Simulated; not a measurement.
Values for one crystal, relaxed and computed with r²SCAN in a plane-wave PAW code; other levels are named.

* **Volume per atom**: 13.16 Å³
* **Electronic character**: metallic (no gap)
* **Density of states at the Fermi level**: 0.63 states/eV per atom (mean over ±0.08 eV)
* **Formation energy from the elements (no fitted shifts)**: -0.49 eV/atom

**Question.** Pick the material that matches.
(A) YGe2Ru2, I4/mmm (Y on 2a, Ge on 4e, Ru on 4d)
(B) GdTiGe, P4/nmm (Ti on 2a, Ge on 2c, Gd on 2c)
(C) GdB2Ru3, P6/mmm (Gd on 1a, B on 2c, Ru on 3g)
(D) GdSe, rock salt

**Answer.** C, GdB2Ru3, P6/mmm (Gd on 1a, B on 2c, Ru on 3g)

The first step of the workflow began from a Materials Project structure, measured or hypothetical; the Crystallography Open Database files this formula in space group No. 191, but the cells were not matched. Whether it is the stable phase at ambient conditions was not checked. Symmetry was held in the r²SCAN relaxation; whether a distortion lowers the energy is not shown. Magnetic state: ferrimagnetic (Gd moments parallel to each other, small Ru moments opposite to them), chosen from 2 collinear starts compared on coarse meshes (ties went to the first, and starts can fall back to one state), not a proven ground state. The 4f shell is in the valence, and the state reached may lie above the lowest one. Other orbital occupations within this spin state were not tried. No Hubbard U is applied. The references are the lowest solids computed at this level, not always the standard phases. Spin–orbit coupling is left out wherever it is not named.

Potentials: the later of the program's two PAW sets.
